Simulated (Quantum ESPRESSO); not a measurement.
## Quadrupole interaction in NaHF2 (changed cell)

```
CELL_PARAMETERS angstrom
      1.69729     0.97993     4.57083
     -1.69729     0.97993     4.57083
      0.00000    -1.95986     4.57083
ATOMIC_POSITIONS crystal
  Na 0.00000 0.00000 0.00000
  H  0.50000 0.50000 0.50000
  F  0.58001 0.58001 0.58001
  F  0.41999 0.41999 0.41999
```
The cell was made here from a computed Materials Project entry: F3 and its equivalents moved by 0.04 Å along (0.00, 0.00, -1.00), space group kept. The parent is NaHF2 in R-3m; whether this form has been observed was not checked. Stability against distortions was not tested.

Computed: field gradients by a PBE PAW density (pw.x of a modified build of Quantum ESPRESSO, JTH datasets) with the all-electron reconstruction of Petrilli and co-workers, 30 Ha, k-mesh 8×8×8 through Γ.

```json
[
 {"site": "Na (atom 1)", "site symmetry": "-3m", "Vzz (a.u.)": "0.033", "η_Q": "0.00", "∣C_Q∣ (MHz)": "0.80 (²³Na)"},
 {"site": "H (atom 2)", "site symmetry": "-3m", "Vzz (a.u.)": "0.161", "η_Q": "0.00", "∣C_Q∣ (MHz)": "0.11 (²H)"},
 {"site": "F (atoms 3, 4)", "site symmetry": "3m", "Vzz (a.u.)": "0.982", "η_Q": "0.00", "∣C_Q∣ (MHz)": "–"}
]
```

Quadrupole moments taken as inputs (sizes, barn, from the tables of PySCF and pymatgen): ²³Na 0.104, ²H 0.00286.

Convention: |Vzz| is the largest principal value, η_Q = (Vxx − Vyy)/Vzz, |C_Q| = |eQVzz/h|. Cores are frozen. Against all-electron runs on small test molecules, this scheme's |Vzz| missed by −3 to +1 % on H, −6 to +4 % (−29 % in KF) on F. Na had no test against all-electron runs.
